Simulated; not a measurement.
A starting guess for Zr:

```xyz
2
Lattice="3.2300 0.0000 0.0000 -1.6150 2.7973 0.0000 0.0000 0.0000 5.1454" Properties=species:S:1:pos:R:3 pbc="T T T"
Zr     0.0000     1.8648     3.8590
Zr     1.6150     0.9324     1.2863
```

### Question
What pressure does PBE (plane waves, PAW) find here?

### Answer
0.7 GPa.

### Question
Cell and atoms are relaxed under the start's symmetry. What changes?

### Answer
The volume grows by 0.7 % and the energy falls by less than 1 meV/atom; space group P6_3/mmc. Structure at the end of this first relaxation, on a 12×12×7 k-mesh:
```xyz
2
Lattice="3.2313 0.0000 0.0000 -1.6156 2.7984 0.0000 0.0000 0.0000 5.1768" Properties=species:S:1:pos:R:3 pbc="T T T"
Zr     0.0000     1.8656     3.8826
Zr     1.6156     0.9328     1.2942
```

Symmetry was held in the PBE relaxation. No spin polarisation was allowed.

Potentials: the earlier of the program's two PAW sets.
